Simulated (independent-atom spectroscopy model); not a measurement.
Simulated: angle-resolved photoelectron peak ratio of a uniform film on a substrate, with effective attenuation lengths from TPP-2M inelastic mean free paths (nominal band gaps) corrected for elastic scattering by the single-scattering albedo, Dirac-Hartree-Slater cross sections, magic-angle geometry in the dipole approximation. Angles are from the surface normal. Film CuO (5.93 g/cm³) on GaN (6.15 g/cm³), photon energy 1253.6 eV, peaks Cu 2p3/2 (film) and Ga 3p3/2 (substrate).

Attenuation lengths: 0.639 nm for the film peak in the film, 1.77 nm for the substrate peak in the film and 1.76 nm in the substrate.

Problem. The model is R = R∞·[1 − exp(−d/(L_f cos θ))]/exp(−d/(L_s cos θ)), with L_f and L_s the lengths of the film and substrate peaks in the film, and R∞ = 3.044 the ratio of the two bulk signals. How thick is the film?

```
emission angle (°)  film/substrate ratio
                 0                  13.0
                10                  13.3
                20                  14.3
                30                  16.4
                40                  20.6
                45                  24.2
                50                  29.8
                55                  39.3
```

Solution. d = 2.6 nm. At normal emission 1 − exp(−d/L_f) = 0.983 and exp(−d/L_s) = 0.230, which gives R ≈ 13.0.
